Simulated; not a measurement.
Data sheet: NbTe2 (DFT)

NbTe2:
```
NbTe2
1.0
    3.63119     0.00000     0.00000
   -1.81560     3.14470     0.00000
    0.00000     0.00000     6.69807
Nb Te
1 2
Direct
  0.00000   0.00000   0.00000
  0.66667   0.33333   0.72682
  0.33333   0.66667   0.27318
```

Space group P-3m1 (No. 164), CdI2 type; conventional cell a = b = 3.6312 Å, c = 6.6981 Å, α = β = 90.00°, γ = 120.00°.

Method: plane-wave PAW PBEsol. Structure relaxed to zero pressure with the same functional. Other levels are named where they apply.

### Cell and energy

```
Item                                                           Value
-----------------------------------------------------  -------------
Volume per atom                                             25.50 Å³
Density                                                   7.56 g/cm³
Formation energy from the elements (no fitted shifts)  -0.44 eV/atom
```

### Electronic structure

```
Item                                                                         Value
------------------------------------  --------------------------------------------
Electronic character                                             metallic (no gap)
Density of states at the Fermi level  0.72 states/eV per atom (mean over ±0.08 eV)
```

### Magnetism

```
Item                                               Value
--------------  ----------------------------------------
Magnetic order  non-magnetic (starting moments vanished)
```

### Mechanics

```
Property                                                                                                       Value
--------------------------------------------  ----------------------------------------------------------------------
Elastic constants (relaxed ions, GPa)         C11 = 116, C12 = 27.0, C13 = 21.3, C14 = -10.3, C33 = 37.6, C44 = 23.9
Mechanical stability                                                          stable (all eigenvalues of C positive)
Hill bulk and shear moduli                                                                         39.5 and 28.1 GPa
Young's modulus                                                                                             68.2 GPa
Poisson's ratio                                                                                                 0.21
Debye temperature from the elastic constants                                                                   216 K
```

### Phonons

```
Quantity                                        Value
-----------------------------  ----------------------
Highest zone-centre frequency                258 cm⁻¹
Zone-centre stability          no imaginary mode at Γ
```

The workflow started from a Materials Project entry (that database holds measured and hypothetical structures alike); the Crystallography Open Database copy checked does not list it. COD files the formula under space group No. 12, so this cell is another polymorph or a model. Its standing as an ambient phase is unchecked. Symmetry was held in the PBEsol relaxation. The workflow began spin-polarised and lost its moments. The cell computed holds one magnetic atom, so no antiferromagnetic order was within reach. A crystal of weakly bound layers computed without a dispersion correction: the cell and the soft elastic constants depend strongly on that. As this level gives no gap, shear constants depend on the k-mesh and smearing (Fermi–Dirac, 0.1 eV here). As this level gives no gap, phonon frequencies hold no LO–TO term and depend on the k-mesh and smearing (Fermi–Dirac, 0.1 eV here). The references are the lowest solids computed at this level, not always the standard phases. Scalar-relativistic: spin–orbit coupling is off unless named, which matters more the heavier the elements.

Potentials: the later of the program's two PAW sets.
